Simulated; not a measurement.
Formation energies at 0 K from r²SCAN (plane waves, PAW), against the elements in the same set-up, with no fitted corrections:

```json
[
 {"phase": "La2Bi, I4/mmm (La on 4c, La on 4e, Bi on 4e)", "ΔH_f (eV/atom)": "-0.908"},
 {"phase": "LaBi, rock salt", "ΔH_f (eV/atom)": "-1.311"}
]
```

Task: Is LaBi3, Cu3Au type stable against these phases and the elements? Estimate its formation energy too.

Result: Its ΔH_f is -0.603 eV/atom. The lowest competing mixture is 0.50 LaBi + 0.50 Bi (fractions of atoms) at -0.656 eV/atom, so it lies 53 meV/atom above it and would decompose. The full set behind this holds at least three quarters of the ordered compounds of these elements in the selection from the Crystallography Open Database that was checked; others could change the result.

Standing as an ambient phase not checked: LaBi3, Cu3Au type; La2Bi, I4/mmm (La on 4c, La on 4e, Bi on 4e); LaBi, rock salt. All cells were relaxed under the symmetry of their starts (and spin orders); stability against distortions was not tested throughout. Spin–orbit coupling is left out wherever it is not named.

Potentials: the later of the program's two PAW sets.

Formation energies count from the lowest solids of the elements computed at the same level, not from gases.
